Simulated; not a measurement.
BAs (zinc blende, F-43m) under volume change, HSE06 (plane waves, PAW), scaled uniformly.

| V (Å³/atom) | E − E(relaxed) (meV/atom) | P (GPa) | gap on the k-mesh (eV) |
|---|---|---|---|
| 12.354 | 58.5 | 16.58 | 1.74 |
| 12.761 | 24.6 | 10.20 | 1.78 |
| 13.169 | 5.8 | 4.72 | 1.81 |
| 13.576 | 0.0 | 0.00 | 1.84 |
| 13.983 | 5.3 | -4.06 | 1.87 |
| 14.390 | 20.1 | -7.55 | 1.90 |
| 14.798 | 43.3 | -10.55 | 1.93 |

Task: What does a third-order Birch–Murnaghan fit give for V₀, B₀ and B′?

Result: V₀ = 13.58 Å³/atom, B₀ = 146 GPa, B′ = 4.0.

Task: How does the gap respond to pressure near equilibrium?

Result: dE_g/d ln V ≈ 1.0 eV, so dE_g/dP = −(dE_g/d ln V)/B₀ ≈ -7.1 meV/GPa (for the gap sampled on this mesh).

Symmetry was held in the HSE06 relaxation. Spin–orbit coupling is left out wherever it is not named.

Potentials: the earlier of the program's two PAW sets. The files were generated under PBE; for other functionals the program regenerates the frozen cores, and for LDA and PBEsol the local potential too.
